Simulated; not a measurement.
Crystals of one structure type (wurtzite) and one family of elements, relaxed and computed with DFT-HSE06 with PAW potentials.

```tsv
crystal	V (Å³/atom)	B₀ by P(V) fit (GPa)
BeS	14.31	98.7
BeSe	17.06	80.5
BeTe	22.32	?
MgS	22.69	59.2
```

Fit a straight line to ln B₀ against ln V and predict the withheld value.

Least squares on the 3 shown rows: ln B₀ = -1.11 × ln V + (7.543), with a scatter below 1 %. For BeTe this gives 60.1. The run itself gave 60.5, less than 1 % away.

Constructed cells (a structure type filled with these elements, in neither database checked): BeS, wurtzite; BeSe, wurtzite. Standing as an ambient phase not checked: BeTe, wurtzite; MgS, wurtzite. All cells were relaxed under the symmetry of their starts (and spin orders); stability against distortions was not tested throughout. Spin–orbit coupling is left out wherever it is not named.

Potentials: the later of the program's two PAW sets.
